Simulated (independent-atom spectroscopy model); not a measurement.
Model calculation of the refractive index n = 1 − δ + i β from Henke atomic scattering factors, independent atoms; the tables cover 30 eV to 30 keV.

The intended calculation: As₂Ru, density 8.364 g/cm³, photon energy 6403.8 eV.

Task: This was typed. What does the program do?

```yaml
formula: AsRu2
density: 8.364   # g/cm3
photon_energy: 6403.8   # eV
```

Result: It runs and returns δ = 3.691e-05, β = 3.426e-06. The atom counts were typed in reverse order, AsRu₂ for As₂Ru. The sound input gives δ = 3.682e-05 and β = 2.682e-06.
